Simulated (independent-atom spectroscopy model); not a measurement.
**Ce₂Fe₁₇: photoelectron survey**

Material: Ce₂Fe₁₇, density 7.894 g/cm³ (from a DFT-relaxed cell). Simulated without chemical shifts from Dirac-Slater cross sections, dipole angular factors and TPP-2M paths; analyser transmission is flat. The TPP-2M gap parameter is set to 0, which shortens the paths if the solid is an insulator. At this photon energy non-dipole terms are ignored and TPP-2M is extrapolated. Listed are full shells bound by more than 14 eV, with kinetic energy above 150 eV and area above 1 % of the strongest (a doublet is listed only if both partners pass the cuts on binding and kinetic energy, and then whole if its stronger partner passes 1 %); Auger lines and the 2s levels of N, O and F are left out, and shallow levels are bands in real solids.

Conditions: photon energy 5414.7 eV, 45° between source and analyser.

```csv
binding energy (eV),assignment,relative intensity
17.0,Ce 5p3/2,1.4
19.8,Ce 5p1/2,0.80
52.7,Fe 3p,16.4
91.3,Fe 3s,16.3
109.0,Ce 4d,8.3
206.5,Ce 4p3/2,8.8
223.2,Ce 4p1/2,5.0
291.0,Ce 4s,4.7
706.8,Fe 2p3/2,76.8
719.9,Fe 2p1/2,40.9
844.6,Fe 2s,100.0
883.8,Ce 3d5/2,23.7
902.4,Ce 3d3/2,16.9
1187.0,Ce 3p3/2,35.8
1274.0,Ce 3p1/2,19.6
1436.0,Ce 3s,15.9
```

**Question.** How do the shares of the listed intensity compare with the atomic fractions?

**Answer.** Fe: 64.0 % of the intensity, 89.5 % of the atoms; Ce: 36.0 % of the intensity, 10.5 % of the atoms. Subshell cross sections and mean free paths differ from peak to peak.
